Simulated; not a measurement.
Frames from the relaxation of a relaxed ScF3 cell with every coordinate shifted by Gaussian noise of σ = 0.2 Å, as extended XYZ (Å, eV, eV/Å, GPa with compression positive). Calculation: PBEsol (plane waves to 420 eV, PAW, scalar-relativistic). Γ-centred k-mesh 6×6×6 on the run's cell (coarser than for final values), Fermi–Dirac smearing 0.05 eV.

```xyz
4
Lattice="4.0203 0.0000 0.0000 0.0000 4.0203 0.0000 0.0000 0.0000 4.0203" Properties=species:S:1:pos:R:3:forces:R:3 pbc="T T T" step=1 free_energy=-4519.057 pressure=8.9 accepted=T
Sc     0.1619     0.3480    -0.2491   -3.3390    0.0242    5.3028
F      1.9231     0.0411    -0.1484    3.2629    0.0036    0.3911
F     -0.1818     2.2552     0.2123    0.3078    0.1780   -0.4882
F      0.2590     0.1633     2.0739   -0.2317   -0.2059   -5.2056
4
Lattice="4.0516 -0.0281 0.0102 -0.0281 3.9957 0.0193 0.0102 0.0193 4.0826" Properties=species:S:1:pos:R:3:forces:R:3 pbc="T T T" step=2 free_energy=-4519.677 pressure=2.8 accepted=T
Sc     0.1534     0.2927    -0.2087   -1.8172   -0.4479    2.7945
F      1.9971     0.1051    -0.1172    1.7324    0.0857    0.1589
F     -0.1606     2.2051     0.1805    0.2710    0.3642   -0.3529
F      0.1742     0.1815     2.0822   -0.1862   -0.0020   -2.6008
4
Lattice="3.9984 0.0168 0.0005 0.0168 4.0168 -0.0312 0.0005 -0.0312 3.9706" Properties=species:S:1:pos:R:3:forces:R:3 pbc="T T T" step=3 free_energy=-4520.159 pressure=2.2 accepted=T
Sc     0.0696     0.1810    -0.0693   -0.3770    0.0613    0.5544
F      2.0295     0.1990    -0.0680    0.3490   -0.0190    0.0469
F      0.0034     2.1988     0.0143    0.0555    0.0065   -0.0677
F      0.0598     0.2206     1.9668   -0.0275   -0.0487   -0.5337
```

The path has 5 moves and ends in Pm-3m (No. 221) (ReO3 type), 0.28 eV/atom below its start. Free energies are of the whole cell and compare only within this code, potentials and settings.  No spin polarisation in the result.
